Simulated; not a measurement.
Cs (bcc (W type)), relaxed with LDA (plane waves, PAW): a = b = c = 5.759 Å, α = β = γ = 90.00°.

```
Item          Result
------------  ------
K_Hill (GPa)     2.5
G_Hill (GPa)     0.9
Θ_D (K)         45.6
```

Task: The same phase is relaxed and computed with r²SCAN in the same code. What are the cell and these values now?

Result: a = 6.267 Å, b = 6.267 Å, c = 6.267 Å, α = 90.00°, β = 90.00°, γ = 90.00°.

- K_Hill (GPa): 1.8
- G_Hill (GPa): 0.7
- Θ_D (K): 41.3

Relaxed far from the usual cell of the phase: Cs, bcc (W type) with LDA. All cells were relaxed under the symmetry of their starts (and spin orders); stability against distortions was not tested throughout. Scalar-relativistic: spin–orbit coupling is off unless named, which matters more the heavier the elements.

Potentials: the earlier of the program's two PAW sets. The files were generated under PBE; for other functionals the program regenerates the frozen cores, and for LDA and PBEsol the local potential too.

The program is a plane-wave DFT code.
